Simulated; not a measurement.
# How far is this ScAl2 from the hull?

Method: DFT PBE, scalar-relativistic, plane waves, PAW. Settings: cutoff 420 eV, Γ-centred meshes spaced at most about 0.3 Å⁻¹, and about 0.25 Å⁻¹ or finer for metals (2π included), Gaussian smearing. No spin polarisation.

Energies over the elements count from the elements' standard structures at the same level, with no fitted energy shifts.

These are static total energies at zero pressure.

The competitors are the elements and 5 reference phases of this chemical system (from databases or known types: Sc2Al, Sc3Al, ScAl, ScAl2, ScAl3), relaxed at the same level; other known phases may be missing.

The candidate was reached from: Sc and Al ordered on hcp sites.

```
Sc Al
1.0
     5.16467   -2.39028    0.00000
     5.16467    2.39028    0.00000
     0.00000    0.00000    4.55615
Sc Al
2 4
Direct
  0.72876 0.27124 0.75000
  0.27124 0.72876 0.25000
  0.99777 0.63628 0.75000
  0.36372 0.00223 0.75000
  0.00223 0.36372 0.25000
  0.63628 0.99777 0.25000
```

Problem. Where does it stand against these competitors?

Solution. Not the lowest form: another structure of the same formula lies lower. Its formation energy is -0.258 eV/atom. The lowest competing phase at this composition is this:

| phase | space group | source | share of atoms | ΔE_f (eV/atom) |
| --- | --- | --- | --- | --- |
| ScAl2 | Fd-3m (No. 227) | Materials Project | 1.0000 | -0.483 |

The candidate lies 0.22 eV/atom above this phase (0.23 eV/atom from unrounded values). The candidate matches no cell in the subsets of the Crystallography Open Database and the Materials Project at hand. The margin is far too high for a likely synthesis.
